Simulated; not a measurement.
How much do the gradients of TlPt depend on the method?

Cell: an entry of the Crystallography Open Database (COD), whose atoms a relaxation with PBE at fixed cell left in place.

Space group P6/mmm (No. 191); a = 5.6050, c = 4.6390 Å, γ = 120.00°.

| site | Wyckoff | site symmetry | x | y | z |
| --- | --- | --- | --- | --- | --- |
| Tl | 3f | mmm | 0.5000 | 0.0000 | 0.0000 |
| Pt4 | 1a | 6/mmm | 0.0000 | 0.0000 | 0.0000 |
| Pt5 | 2d | -6m2 | 0.3333 | 0.6667 | 0.5000 |

One atom of each set is listed.

First run. Computed with an electronic-structure code: DFT, PBE, plane waves and PAW, scalar-relativistic, 420 eV cutoff, Γ-centred 7×7×7 k-points, Fermi–Dirac smearing 0.05 eV.

| site | V_zz (10²¹ V/m²) | η |
| --- | --- | --- |
| Tl | 11.84 | 0.26 |
| Pt4 | -9.82 | 0.00 |
| Pt5 | 4.99 | 0.00 |

Second run. The same atoms and settings, except that the functional is r2SCAN and the cutoff is 500 eV.

Question: Given the first result, estimate the second.

Answer: 

```json
{"site": "Tl", "V_zz": "12.27", "η": "0.13", "change of V_zz": "+0.43"}
{"site": "Pt4", "V_zz": "-7.44", "η": "0.00", "change of V_zz": "+2.38"}
{"site": "Pt5", "V_zz": "4.03", "η": "0.00", "change of V_zz": "-0.96"}
```

The largest change of V_zz is on Pt4, from -9.82 to -7.44. In per cent, |V_zz| changes by +4 on Tl, -24 to -19 on Pt (all sites that start above 2).

With no gap above 0.1 eV, as in a metal, the gradients can converge slowly in k. Spin–orbit coupling is left out, which by the program's warning shifts gradients at and beside heavy atoms such as Pt and Tl by some per cent, and by up to a factor of two.
For the first run: At this cell the PBE pressure is 13 GPa, so with PBE the cell would grow if it were relaxed. The entry's cell may itself be off.
For the second run: At this cell the r2SCAN pressure is 10 GPa (principal stresses up to 15 GPa in size), so with r2SCAN the cell would grow if it were relaxed. The entry's cell may itself be off. With these PAW files V_zz is typically within 2 to 3 % of all-electron values, but misses above 10 % occur on Pt.

Timing: of two timed runs behind this (inputs of 6 atoms), the shorter took 35 s of wall time and the longer 61 s, on one thread of Arm Neoverse N1. Launch command: `dft run input.yaml --threads 1 --pin off --max-ram 3072MiB --backend cpu --events-out ev --progress --plain --runs-dir out`. The hosts were shared, so the times are rough. The program was a development build.
